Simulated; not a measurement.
**Stress against strain in PIr$_{2}$**

```xyz
3
Lattice="0.0000 2.7675 2.7675 2.7675 0.0000 2.7675 2.7675 2.7675 0.0000" Properties=species:S:1:pos:R:3 pbc="T T T"
P     0.0000    0.0000    0.0000
Ir    1.3838    1.3838    1.3838
Ir    4.1513    4.1513    4.1513
```

Atom numbers follow the list: P1, Ir2, Ir3.

The geometry is COD entry 1011371, unchecked; take it as a test cell.

Spin polarisation is left out, and whether a magnetic state lies lower isn't shown here.

No spin–orbit coupling, which matters for the heavy atoms here.

These are results of an electronic-structure code, DFT, LDA, all-electron LAPW, scalar-relativistic, not measurements.

Sampling and basis: a Γ-centred 11×11×11 k mesh, Fermi–Dirac smearing of 0.05 eV, basis error target 1 meV/atom, no spin polarisation.

The strain is applied along the Cartesian axes of the cell as listed (γ is the engineering shear, twice εxy = εyz = εzx). Fractional coordinates are held (clamped ions).

σ is the change of stress from the unstrained cell, whose pressure is -4.79 GPa (positive in compression); in σ tension is positive, so slopes are stress–strain coefficients at that pressure. In a metal the k mesh adds noise.

Only quantities that a quadratic follows smoothly over the whole series are listed; rougher ones are left out.

| γ | σxy (GPa) |
| --- | --- |
| -0.0200 | -1.25 |
| -0.0100 | -0.56 |
| 0.0000 | 0.00 |
| 0.0200 | 0.86 |

(1) Fit the series and read off the stiffness at zero strain.

(2) One run, at γ = 0.0100, is withheld. Predict its row.

## Answers

(1) Least-squares fits y = p0 + p1 x + p2 x² to the rows give σxy (GPa): p1 = 52.6, p2 = -500. So C44 (clamped ions) = 53 GPa.

(2) The fits give 0.48; the run gave 0.47.

Timing: 5 timed runs behind this (inputs of 3 atoms) took 78 s to 1.8 min of wall time each (median 93 s), on one thread of AMD EPYC 7R32 (Zen 2) or Intel Xeon Platinum 8488C (Sapphire Rapids). Launch command: `dft run input.yaml --threads 1 --pin off --max-ram 4096MiB --backend cpu --events-out ev --progress --plain --runs-dir out`. The hosts were shared, so the times are rough. The program was a development build.
